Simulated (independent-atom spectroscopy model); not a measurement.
## Electron backscattering and penetration of Li₄Mn₃Co₃Sb₂O₁₆

Material: Li₄Mn₃Co₃Sb₂O₁₆, density 4.857 g/cm³ (from a DFT-relaxed cell). Monte Carlo simulation with 6000 electron tracks, free-atom Dirac elastic cross sections and the Joy-Luo stopping power; no straggling, secondaries or channelling.

Beam tilt 0° from the normal.

```
beam (keV)  backscatter coefficient  mean exit energy / beam energy  depth holding 99 % of tracks (nm)  median deposition depth (nm)  radius holding 90 % of exits (nm)
         5                     0.25                            0.66                                190                            63                                110
        20                     0.24                            0.66                               1900                           620                               1100
        25                     0.26                            0.67                               2700                           890                               1500
```

Run: 1.3 s of CPU time on 1 thread of Intel(R) Xeon(R) Processor @ 2.60GHz (shared host), peak memory 0.87 GiB.
